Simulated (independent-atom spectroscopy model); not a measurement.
# GaHSeO₄: electron backscattering and penetration

Material: GaHSeO₄, density 4.529 g/cm³ (from a DFT-relaxed cell). Monte Carlo simulation with 6000 electron tracks, free-atom Dirac elastic cross sections and the Joy-Luo stopping power; no straggling, secondaries or channelling.

Beam tilt 60° from the normal.

| beam (keV) | backscatter coefficient | mean exit energy / beam energy | depth holding 99 % of tracks (nm) | median deposition depth (nm) | radius holding 90 % of exits (nm) |
| --- | --- | --- | --- | --- | --- |
| 5 | 0.44 | 0.73 | 180 | 46 | 120 |
| 7 | 0.46 | 0.73 | 310 | 79 | 210 |
| 10 | 0.44 | 0.75 | 560 | 150 | 360 |

Run: 0.35 s of CPU time on 1 thread of Intel(R) Xeon(R) Processor @ 2.60GHz (shared host), peak memory 0.87 GiB.
